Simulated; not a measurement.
GaAs:
```
GaAs
1.0
    6.91613     0.00000     0.00000
    0.00000     6.91613     0.00000
    0.00000     0.00000     4.00384
Ga As
4 4
Cartesian
  2.24105   4.67508   0.00000
  4.67508   2.24105   0.00000
  5.69911   5.69911   2.00192
  1.21702   1.21702   2.00192
  2.19816   2.19816   0.00000
  4.71797   4.71797   0.00000
  1.25991   5.65622   2.00192
  5.65622   1.25991   2.00192
```

Relaxed with PBEsol. Special points in fractions of this cell's reciprocal vectors: Γ (0.000, 0.000, 0.000); X (0.000, 0.500, 0.000); M (0.500, 0.500, 0.000); Z (0.000, 0.000, 0.500); R (0.000, 0.500, 0.500); A (0.500, 0.500, 0.500).

Task: List the band energies nearest the valence-band maximum at these points for the unnamed program at the PBEsol level (PAW).

Result: In eV from the valence-band maximum; about four levels below and three above (degenerate sets whole), none deeper than 8.9 eV; points with the same levels are listed once.

```csv
k,below,above
Γ,-0.30 -0.12 0.00 0.00,0.48 1.03 1.47 1.47
X,-1.11 -1.11 -0.70 -0.70,1.73 1.73 1.92 1.92
M,-1.51 -1.51 -1.27 -1.27,1.72 1.72 2.29 2.29
Z,-2.18 -2.18 -2.18 -2.18,2.24 2.24 3.80 3.80
R,-1.99 -1.99 -1.20 -1.20,1.67 1.67 2.53 2.53
A,-1.70 -1.70 -1.63 -1.63,0.62 0.62 2.08 2.08
```

Space group P4_2/mnm. The start of the workflow was typed in or built on a structure type; neither database checked (COD, Materials Project) lists it. It is not the phase usual at ambient conditions (space group No. 216). The PBEsol relaxation kept the symmetry of its start; of distortions, only those at the zone centre were tested. The volume moved by 16 % from the start of the relaxation. Scalar-relativistic: spin–orbit coupling is off unless named, which matters more the heavier the elements.

Potentials: the earlier of the program's two PAW sets. The files were generated under PBE; for other functionals the program regenerates the frozen cores, and for LDA and PBEsol the local potential too.
